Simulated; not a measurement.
An input (plane waves, PAW) for rocksalt-structured ThB that has something wrong with it:

```yaml
crystal:
  lattice:
    - [0.0, 2.7201375848, 2.7201375848]
    - [2.7201375848, 0.0, 2.7201375848]
    - [2.7201375848, 2.7201375848, 0.0]
  atoms:
    - { symbol: Th, position: [0.5, 0.5, 0.5] }
    - { symbol: B, position: [0.0, 0.0, 0.0] }
basis:
  ecutwfc: 420
  ecutrho_ratio: 4
kpoints:
  mp_grid: { grid: [10, 10, 10] }
hamiltonian:
  xc: pbesol
scf:
  occupations: { method: gaussian, width: 0.05 }
  max_iter: 1
output:
  forces: true
  stress: true
```

Launched as:
```sh
dft run input.yaml --threads 4 --pin off --max-ram 4096MiB --backend cpu --events-out ev --progress --plain --runs-dir out
```

Task: What is wrong with it?

Result: Too few SCF iterations. Against the sound input: scf.max_iter: 1.

What the program printed:

SCF trace (energy estimate counted from the last row):
```
iteration  ΔE (eV)  density residual (eV)
        1    0.000                2.55e-2
```

```
Error: did not converge after 1 iterations: dr2 = 2.55e-2 (threshold 1.00e-7), under the density mixer `msr1`, which `scf.mixing.algorithm: auto` chose by the deck's other keys (type `scf.mixing.algorithm: msr1` to keep it); raise `scf.max_iter`, which need not help a stalled SCF, or adjust the mixing (`scf.mixing`) or, under a smearing, its width (`scf.occupations.width`, in either direction: another width is another result); this SCF holds its density and magnetisation to the symmetry operations that it keeps, and cannot end on a state that breaks one of them: if the state sought breaks one, re-run with `crystal.symmetry.detect: false`, without `crystal.symmetry.time_reversal: true`, on a non-collinear deck whose state breaks time reversal, with `crystal.symmetry.time_reversal: false` beside it (there exact exchange or a DFT+U term alone can polarise the run; a magnetic state wants starting …
```

The run ended without convergence. It took roughly 0.9 core-seconds on a shared host. The run before the change (PBEsol, 420 eV, 10×10×10 mesh) gave:

| run | P (GPa) | gap on the mesh (eV) | cell moment (μB) | largest force component (eV/Å) |
| --- | --- | --- | --- | --- |
| sound | 0.0 | metal | – | 0.000 |

The start was a prototype's sites filled with these elements, not a measured cell.

Of that run: The cell is a metal with an odd number of electrons, and spin polarisation wasn't tried.
